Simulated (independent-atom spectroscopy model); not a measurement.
## Nb₃Tl: microprobe k-ratios

Material: Nb₃Tl, density 10.796 g/cm³ (from a cell in the Crystallography Open Database). Simulated microprobe data: single-scattering Monte Carlo (8000 tracks, Dirac elastic cross sections, Joy-Luo stopping), k-ratios against notional pure-element standards, absorption on the way out, no fluorescence or Coster-Kronig feeding. H to Be give no line.

Beam 20 keV at normal incidence, take-off angle 40°.

```csv
line,mass share (%),k-ratio,k / mass fraction,escaping fraction,mean depth (nm)
Nb Lα,57.7,0.577,1.00,0.71,260
Tl Mα,42.3,0.417,0.99,0.73,260
```

Run: 0.65 s of CPU time on 1 thread of Intel(R) Xeon(R) Processor @ 2.60GHz (shared host), peak memory 0.87 GiB. The time includes the standards where they had not yet been cached.
